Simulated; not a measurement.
RbGdS$_{2}$ in space group R-3m (No. 166; Gd on 3b, S on 6c, Rb on 3a), r²SCAN in a plane-wave PAW code. The conduction-band minimum lies at F, with 3 equivalent valleys. Second derivatives d²E/dk² of the lowest band at one valley (eV·Å²), along Cartesian directions:

```
direction  d²E/dk²
---------  -------
[100]        11.84
[010]        19.72
[001]        10.70
[110]        8.953
[101]        7.385
[011]        12.97
```

Task: Find the principal effective masses, the density-of-states mass and the conductivity mass.

Result: Off-diagonal terms follow from H_xy = H[110] − (H_xx + H_yy)/2, and m*/mₑ = 7.620 eV·Å² over each eigenvalue: 0.32, 0.54, 1.7. One valley's DOS mass (m₁m₂m₃)^(1/3) = 0.66, conductivity mass 3/(Σ 1/mᵢ) = 0.54 mₑ.

Task: What effective density of states Nc follows at 300 K for parabolic valleys, if the spin splitting of the ferromagnetic state is kept?

Result: Nc = 2.509e19 × 3 × (0.66)^(3/2) / 2 (one spin channel) ≈ 2.0e19 cm⁻³. The halving belongs to the ferromagnetic order computed; at 300 K the Gd moments are disordered, and the real band edge has no such net spin splitting.

The workflow started from an entry of the Crystallography Open Database (COD, 293 K). Whether it is the stable phase at ambient conditions was not checked. Symmetry was held in the r²SCAN relaxation; its stability against distortions is not shown here. The final state is ferromagnetic, the only order run, not a proven ground state. The cell computed holds one magnetic atom, so no antiferromagnetic order was within reach. The 4f shell is in the valence and half filled (4f⁷, 7 μB per cell), which leaves no choice of 4f orbital occupation within this spin state. No Hubbard U is applied. Spin–orbit coupling is left out wherever it is not named.

Potentials: the later of the program's two PAW sets.

Edges and masses are those of Kohn–Sham bands, whose gap is no quasiparticle gap.
